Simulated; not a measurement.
Crystals of one structure type (chalcopyrite) and one family of elements, relaxed and computed with DFT-PBEsol with PAW potentials.

```
crystal  V (Å³/atom)  B₀ by P(V) fit (GPa)
-------  -----------  --------------------
ZnSiP2         18.71                     ?
ZnGeP2         19.69                  83.2
CdSiP2         20.90                  82.6
ZnSnP2         22.28                  73.0
```

Q: Fit a straight line to ln B₀ against ln V and predict the withheld value.

A: Least squares on the 3 shown rows: ln B₀ = -1.07 × ln V + (7.629), with a scatter of 3 %. For ZnSiP2 this gives 89.6. The run itself gave 92.5, a miss of about the size of the scatter.

All cells were relaxed under the symmetry of their starts (and spin orders); stability against distortions was not tested throughout. Spin–orbit coupling is left out wherever it is not named.

Potentials: the later of the program's two PAW sets.
